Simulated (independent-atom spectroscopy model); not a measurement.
Calculated: angle-resolved photoelectron peak ratio of a uniform film on a substrate, with effective attenuation lengths from TPP-2M inelastic mean free paths (nominal band gaps) corrected for elastic scattering by the single-scattering albedo, Dirac-Hartree-Slater cross sections, magic-angle geometry in the dipole approximation. Angles are from the surface normal. Film AlN (3.03 g/cm³) on Si (2.33 g/cm³), photon energy 1486.7 eV, peaks N 1s (film) and Si 2s (substrate).

Attenuation lengths: 2.31 nm for the film peak in the film, 2.76 nm for the substrate peak in the film and 2.75 nm in the substrate.

Task: The model is R = R∞·[1 − exp(−d/(L_f cos θ))]/exp(−d/(L_s cos θ)), with L_f and L_s the lengths of the film and substrate peaks in the film, and R∞ = 1.407 the ratio of the two bulk signals. How thick is the film?

```
emission angle (°)  film/substrate ratio
                 0                 0.259
                10                 0.263
                20                 0.276
                30                 0.302
                40                 0.344
                45                 0.375
                50                 0.417
                55                 0.472
```

Result: d = 0.40 nm. At normal emission 1 − exp(−d/L_f) = 0.159 and exp(−d/L_s) = 0.865, which gives R ≈ 0.259.
